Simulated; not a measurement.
Q: Monolayer Nb₂NS₂ (M2XT2 MXene (fcc sites)-type, P-3m1 in the vacuum cell, 5 atoms) is relaxed with PBE (plane waves, PAW). What in-plane lattice and thickness result?

A: a = 3.306 Å; 5.49 Å between the outermost nuclei.

Electronic character: metallic. Work function: 5.44 eV. Gap with spin–orbit coupling: none. Highest zone-centre frequency: 66.3 meV. Dynamical stability at Γ: no clearly imaginary mode.

The layer was typed in or built on a layer type; whether it exists free-standing was not checked. Symmetry was held in the PBE relaxation. The workflow began spin-polarised and lost its moments. Scalar-relativistic: spin–orbit coupling is off unless named, which matters more the heavier the elements.

Potentials: the later of the program's two PAW sets.
